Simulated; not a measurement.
Debugging a calculation of Ti3O2

Someone meant to compute Ti3O2 with PBE, plane waves and PAW and wrote this input.

```yaml
crystal:
  lattice:
    - [2.5510662879, 1.4728588081, 4.9537952125]
    - [-2.5510662879, 1.4728588081, 4.9537952125]
    - [0.0, -2.9457176161, 4.9537952125]
  atoms:
    - { symbol: Ti, position: [0.9131426917, 0.5675774036, 0.2427056865] }
    - { symbol: Ti, position: [0.5929978898, 0.2434373658, 0.9608641684] }
    - { symbol: Ti, position: [0.2660291868, 0.9237417676, 0.5559876562] }
    - { symbol: Ti, position: [0.7785157471, 0.0749909416, 0.4251702186] }
    - { symbol: Ti, position: [0.3939144478, 0.7078309455, 0.1421387885] }
    - { symbol: Ti, position: [0.0359200274, 0.4185934763, 0.7762374343] }
    - { symbol: O, position: [0.8110684052, 0.8423147909, 0.8740493547] }
    - { symbol: O, position: [0.6807868589, 0.6086799329, 0.7018732025] }
    - { symbol: O, position: [0.3049433066, 0.3498918232, 0.3571357905] }
    - { symbol: O, position: [0.1701537791, 0.1470827782, 0.1721160005] }
basis:
  ecutwfc: 420
kpoints:
  mp_grid: { grid: [6, 6, 6] }
hamiltonian:
  xc: pbe
scf:
  occupations: { method: gaussian, width: 0.1 }
output:
  forces: true
  stress: true
  eigenvalues: true
relax:
  adjacent_minimum: "off"
  f_tol: 0.005
  max_steps: 3
  cell: { stress_tol: 0.05 }
```

Command:

```bash
dft run input.yaml --threads 2 --pin off --max-ram 5120MiB --backend cpu --events-out ev --progress --plain --runs-dir out
```

The program printed (HF is the Harris–Foulkes energy, dr2 the density residual in eV):

```text
Basis set: ecut = 420 eV, 2219 PW (Γ), exchange–correlation on 80×80×80 points (8 copies of the dense FFT grid, shifted against one another)
Bands: 58, of which v1, the nominal top of the filled ones, is band 48 counted from 1 (47 counted from 0)
Symmetry: 1 space group operations
Space group: P1 (ITA 1), of the structure as read, at distance tolerance 4.8e-5 Å
k-points: 112 of 216 (time reversal used)
Initial density: superposition of atomic densities, corrected by the library's trained network
SCF iter   1: HF=-17276.478818 eV  Δρ=1.07e-2  dr2=9.42e-2
SCF iter   2: HF=-17276.469609 eV  Δρ=5.55e-3  dr2=2.36e-2
SCF iter   3: HF=-17276.467947 eV  Δρ=1.18e-3  dr2=1.47e-3
SCF iter   4: HF=-17276.467827 eV  Δρ=3.56e-4  dr2=1.57e-4
   ...
SCF 1 converged in 8 iterations: F = -17276.467806 eV  dr2 = 1.33e-8
relax step   1: F+E_penalty+E_count = -17276.46780598 eV  Δ(F+E_penalty+E_count) = +0.000e0 eV  max|allowed force component| = 3.779e0 eV/Å  Δτ_max = 0.0000 Å  P = +12.778 GPa  Ω = 111.679 Å³  (8 SCF iters, dr2 threshold 1.00e-7 eV, accepted)
Crystal: 10 atoms, lattice volume = 113.043 Å³
Basis set: ecut = 420 eV, 2211 PW (Γ), exchange–correlation on 80×80×80 points (8 copies of the dense FFT grid, shifted against one another)
Initial density: handed on by an earlier stage of this run
SCF 2 converged in 8 iterations: F = -17277.932860 eV  dr2 = 3.95e-7
relax step   2: F+E_penalty+E_count = -17277.93286036 eV  Δ(F+E_penalty+E_count) = -1.465e0 eV  max|allowed force component| = 2.361e0 eV/Å  Δτ_max = 0.1789 Å  P = +3.194 GPa  Ω = 113.043 Å³  energy of the carried Pulay correction = -3.751e-3 eV  (8 SCF iters, dr2 threshold 1.00e-6 eV, accepted)
Crystal: 10 atoms, lattice volume = 112.520 Å³
Basis set: ecut = 420 eV, 2229 PW (Γ), exchange–correlation on 80×80×80 points (8 copies of the dense FFT grid, shifted against one another)
SCF iter  10: HF=-17278.574233 eV  Δρ=1.04e-6  dr2=2.14e-9
SCF iter  11: HF=-17278.574233 eV  Δρ=4.40e-7  dr2=3.16e-10
SCF iter  12: F=-17278.574233 eV  HF=-17278.574233 eV  Δρ=1.17e-7  dr2=2.64e-11
SCF 3 converged in 12 iterations: F = -17278.574233 eV  dr2 = 2.64e-11
relax step   3: F+E_penalty+E_count = -17278.57423346 eV  Δ(F+E_penalty+E_count) = -6.414e-1 eV  max|allowed force component| = 6.982e-2 eV/Å  Δτ_max = 0.1707 Å  P = +0.570 GPa  Ω = 112.520 Å³  energy of the carried Pulay correction = -2.318e-3 eV  (12 SCF iters, accepted)
Step failed. What follows is not a result of the run: it is the report of the last solve that finished, which converged after 12 SCF iterations.
Free energy (F): -17278.574233 eV
E sigma→0 (E₀):  -17278.566813 eV
Entropy (-TS):   -0.014840 eV (-1.484 meV/atom)
Fermi energy:    15.794639 eV
--- Forces (eV/Å), atoms counted from 1 ---
  atom   1  Ti     0.06982312    -0.00344654     0.00529656
  atom   2  Ti    -0.02229262    -0.02423218    -0.00700651
  atom   3  Ti    -0.03220339     0.03009704    -0.00235664
  atom   4  Ti     0.03995587    -0.03520846     0.00800466
  atom   5  Ti     0.02283821     0.05069521     0.01211693
  atom   6  Ti    -0.01909942     0.01899579     0.02260979
  atom   7  O      0.00899982     0.00596615    -0.05814950
  atom   8  O     -0.02405050     0.02012447     0.03215675
  atom   9  O     -0.01086212    -0.03975078    -0.05854132
  atom  10  O     -0.03310769    -0.02324022     0.04586973
--- Stress (GPa, compression-positive) ---
       -1.061988       0.371152       0.117234
        0.371152      -0.049719      -0.819320
        0.117234      -0.819320       1.502671
  P = ⅓ Tr σ = 0.1303 GPa (1.303 kbar)
```

**Question.** What is the cause?
A. A relaxation cut at too few steps
B. A smearing wider than the gap allows
C. No empty bands beside a smearing
D. No spin polarisation on a magnet
E. Two atoms' positions swapped

**Answer.** A. Forces or stress still stood over their tolerances at the last step allowed. The cure is more steps.

Fix:

```diff
 relax:
-  max_steps: 3
+  max_steps: 100
```

With the mended input the run converges and gives a pressure of 0.01 GPa, no gap.

The mended run took 12 min on 2 threads of Intel(R) Xeon(R) Processor @ 2.50GHz (Skylake/Cascade Lake) (shared host), peak memory 0.82 GiB.